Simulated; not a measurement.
AlC2N in space group R3m (No. 160; Al on 3a, N on 3a, C on 3a, C on 3a) at seven volumes, DFT-PBEsol with PAW potentials, shape and atoms relaxed at each. One row is withheld.

```json
[
 {"V (Å³/atom)": "8.131", "P (GPa)": "?"},
 {"V (Å³/atom)": "8.399", "P (GPa)": "11.72"},
 {"V (Å³/atom)": "8.667", "P (GPa)": "5.43"},
 {"V (Å³/atom)": "8.935", "P (GPa)": "0.00"},
 {"V (Å³/atom)": "9.203", "P (GPa)": "-4.69"},
 {"V (Å³/atom)": "9.471", "P (GPa)": "-8.71"},
 {"V (Å³/atom)": "9.739", "P (GPa)": "-12.16"}
]
```

Task: Fit the shown pressures and predict the withheld one.

Result: Third-order Birch–Murnaghan: P = (3/2)B₀(x^(7/2) − x^(5/2))[1 + (3/4)(B′ − 4)(x − 1)] with x = (V₀/V)^(2/3). Least squares on the six rows gives V₀ = 8.935 Å³/atom, B₀ = 167.7 GPa, B′ = 3.99. At V = 8.131, x = 1.0649 and P = 19.09 GPa. The run itself gave 19.08 GPa.

The start of the workflow was typed in or built on a structure type; neither database checked (COD, Materials Project) lists it. Its standing as an ambient phase is unchecked. The cell was relaxed with PBEsol under the symmetry of its start. At this level the phase is dynamically unstable (imaginary phonons). Its formation energy is positive at this level, so the cell may be metastable or incomplete.

Potentials: the earlier of the program's two PAW sets. The files were generated under PBE; for other functionals the program regenerates the frozen cores, and for LDA and PBEsol the local potential too.
